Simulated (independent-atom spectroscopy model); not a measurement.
**Electron backscattering and penetration of Dy₇InCo₄Ge₁₂**

Material: Dy₇InCo₄Ge₁₂, density 8.6 g/cm³ (from a DFT-relaxed cell). Monte Carlo simulation with 6000 electron tracks, free-atom Dirac elastic cross sections and the Joy-Luo stopping power; no straggling, secondaries or channelling.

Beam tilt 45° from the normal.

```tsv
beam (keV)	backscatter coefficient	mean exit energy / beam energy	depth holding 99 % of tracks (nm)	median deposition depth (nm)	radius holding 90 % of exits (nm)
2	0.46	0.72	34	8.2	19
5	0.47	0.76	120	32	67
20	0.48	0.77	1100	290	610
```

Run: 0.63 s of CPU time on 1 thread of Intel(R) Xeon(R) Processor @ 2.60GHz (shared host), peak memory 0.87 GiB.
